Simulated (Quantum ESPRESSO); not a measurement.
**Quadrupole interaction in Mg(AlS2)2**

```
CELL_PARAMETERS angstrom
      1.85762     1.07249    12.96114
     -1.85762     1.07249    12.96114
      0.00000    -2.14499    12.96114
ATOMIC_POSITIONS crystal
  Mg 0.00000 0.00000 0.00000
  Al 0.24200 0.24200 0.24200
  Al 0.75800 0.75800 0.75800
  S  0.11622 0.11622 0.11622
  S  0.88378 0.88378 0.88378
  S  0.29781 0.29781 0.29781
  S  0.70219 0.70219 0.70219
```
Geometry: a computed entry of the Materials Project; it was not checked against measured cells. It is Mg(AlS2)2 in R-3m; whether this form has been observed was not checked. Stability against distortions was not tested.

Principal values are ordered |Vxx| ≤ |Vyy| ≤ |Vzz|, η = (Vxx − Vyy)/Vzz, and C_Q = eQVzz/h is given by its size. Cores are frozen. Against all-electron runs on small test molecules, this scheme's |Vzz| missed by −7 % on Al, −3 % on S. Static lattice: thermal averaging is not included.

Quadrupole moments taken as inputs (sizes, barn, from the tables of PySCF and pymatgen): ²⁵Mg 0.199, ²⁷Al 0.1466, ³³S 0.0678.

**Question.** What do the calculations give at each independent site (field gradients by PBE PAW (JTH datasets; density from pw.x of a modified build of Quantum ESPRESSO, gradients reconstructed from it by a script), 20 Ha, k-mesh 7×7×7 through Γ)?

**Answer.** 
```
site             site symmetry  Vzz (a.u.)   η_Q        ∣C_Q∣ (MHz)
---------------  -------------  ----------  ----  -----------------
Mg (atom 1)                -3m  under 0.02     –  under 0.94 (²⁵Mg)
Al (atoms 2, 3)             3m      -0.260  0.00        8.96 (²⁷Al)
S1 (atoms 4, 5)             3m      -0.799  0.00         12.7 (³³S)
S2 (atoms 6, 7)             3m       0.831  0.00         13.2 (³³S)
```
